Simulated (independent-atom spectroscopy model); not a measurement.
**Photoelectron survey of LaMg**

Material: LaMg, density 4.349 g/cm³ (from a cell in the Crystallography Open Database). Peak areas are calculated for a homogeneous solid (computed cross sections, dipole angular factors, TPP-2M paths, tabulated binding energies of the elements, no chemical shifts). The TPP-2M gap parameter is set to 0, which shortens the paths if the solid is an insulator. At this photon energy non-dipole terms are ignored and TPP-2M is extrapolated. Listed are full shells bound by more than 14 eV, with kinetic energy above 150 eV and area above 1 % of the strongest (a doublet is listed only if both partners pass the cuts on binding and kinetic energy, and then whole if its stronger partner passes 1 %); Auger lines and the 2s levels of N, O and F are left out, and shallow levels are bands in real solids.

Conditions: photon energy 2984.3 eV, 45° between source and analyser.

```tsv
binding energy (eV)	assignment	relative intensity
16.8	La 5p3/2	3.8
19.3	La 5p1/2	2.1
34.3	La 5s	2.1
49.3	Mg 2p	1.1
88.6	Mg 2s	3.1
102.5	La 4d5/2	20.5
105.3	La 4d3/2	14.4
196.0	La 4p3/2	23.4
205.8	La 4p1/2	12.4
274.7	La 4s	10.3
836.0	La 3d5/2	100.0
853.0	La 3d3/2	69.9
1128.0	La 3p3/2	81.2
1209.0	La 3p1/2	40.6
1303.0	Mg 1s	37.1
1362.0	La 3s	26.8
```

Q: How do the shares of the listed intensity compare with the atomic fractions?

A: La: 90.8 % of the intensity, 50.0 % of the atoms; Mg: 9.2 % of the intensity, 50.0 % of the atoms. Subshell cross sections and mean free paths differ from peak to peak.
